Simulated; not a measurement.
An input:

Input:
```yaml
crystal:
  lattice:
    - [0.0, 2.036952, 2.036952]
    - [2.036952, 0.0, 2.036952]
    - [2.036952, 2.036952, 0.0]
  atoms:
    - { symbol: N, position: [0.0, 0.0, 0.0] }
    - { symbol: Al, position: [0.5, 0.5, 0.5] }
kpoints:
  mp_grid: { grid: [10, 10, 10] }
basis: { xc_grid: 2 }
hamiltonian:
  xc: pbesol
  pseudopotentials: { kind: paw }
scf:
  occupations: { method: gaussian, width: 0.05 }
relax:
  f_tol: 0.02
  max_steps: 150
  cell: {}
output: { eigenvalues: true }
```

How many symmetry operations and irreducible k-points will the run report?

48 operations, 47 of 1000 k-points.

With a cutoff of 420 eV, how many plane waves at Γ?

331.

It took very roughly 4 core-seconds on shared server cores.

Space group Fm-3m (rock salt). This is a known high-pressure phase of the composition, computed here at zero pressure and temperature. The cell was relaxed with PBEsol under the symmetry of its start; whether a distortion lowers the energy is not shown.

Potentials: the later of the program's two PAW sets.

The program is a plane-wave DFT code.
